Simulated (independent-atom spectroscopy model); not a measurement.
## Angle-resolved photoemission from 6.4 nm AlAs on MgO

Model calculation of the angle-resolved photoelectron peak ratio of a uniform film on a substrate, with effective attenuation lengths from TPP-2M inelastic mean free paths (nominal band gaps) corrected for elastic scattering by the single-scattering albedo, Dirac-Hartree-Slater cross sections, magic-angle geometry in the dipole approximation. Angles are from the surface normal. Film AlAs (3.34 g/cm³) on MgO (3.58 g/cm³), photon energy 9251.7 eV, peaks As 2s (film) and Mg 1s (substrate).

Attenuation lengths: 12.4 nm for the film peak in the film, 12.7 nm for the substrate peak in the film and 12.8 nm in the substrate.

The ratio is R = R∞·[1 − exp(−d/(L_f cos θ))]/exp(−d/(L_s cos θ)), with L_f and L_s the first two lengths and R∞ = 0.9596 the ratio of the bulk signals, which holds the third.

| emission angle (°) | film/substrate ratio |
| --- | --- |
| 0 | 0.643 |
| 10 | 0.655 |
| 20 | 0.696 |
| 30 | 0.774 |
| 40 | 0.911 |
| 45 | 1.02 |
| 50 | 1.16 |
| 55 | 1.38 |
